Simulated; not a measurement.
A distorted cell of SnSe (rock salt):

```yaml
crystal:
  lattice:
    - [4.20738, 2.42913, 6.86912]
    - [0.00000, 2.42913, 6.86912]
    - [2.10369, -1.21457, 6.86912]
  atoms:
    - { symbol: Sn, position: [0.75243, 0.49515, 0.49515] }
    - { symbol: Sn, position: [0.24757, 0.50485, 0.50485] }
    - { symbol: Se, position: [0.00000, 0.00000, 0.00000] }
    - { symbol: Se, position: [0.50000, 0.00000, 0.00000] }
```

Level of theory: PBEsol (plane waves to 420 eV, PAW, scalar-relativistic). k mesh 10×10×10 (Γ-centred), Fermi-Dirac smearing 0.05 eV. Compression counts positive. SnSe was relaxed with its symmetry unable to fall. The relaxation of SnSe began in P3_121 and ended in this group. This is one of several known forms of SnSe; the measured ambient cells at hand have space group No. 62.

Question: Predict the force on every atom, in eV/Å.

Answer: 
```json
[
 {"atom": "Sn1", "Fx": "0.000", "Fy": "0.000", "Fz": "0.392"},
 {"atom": "Sn2", "Fx": "0.000", "Fy": "0.000", "Fz": "-0.392"},
 {"atom": "Se3", "Fx": "0.000", "Fy": "0.000", "Fz": "0.000"},
 {"atom": "Se4", "Fx": "0.000", "Fy": "0.000", "Fz": "0.000"}
]
```

(A displaced cell: forces are minus the slopes of the energy, force constants its curvatures, and phonons follow from these.)
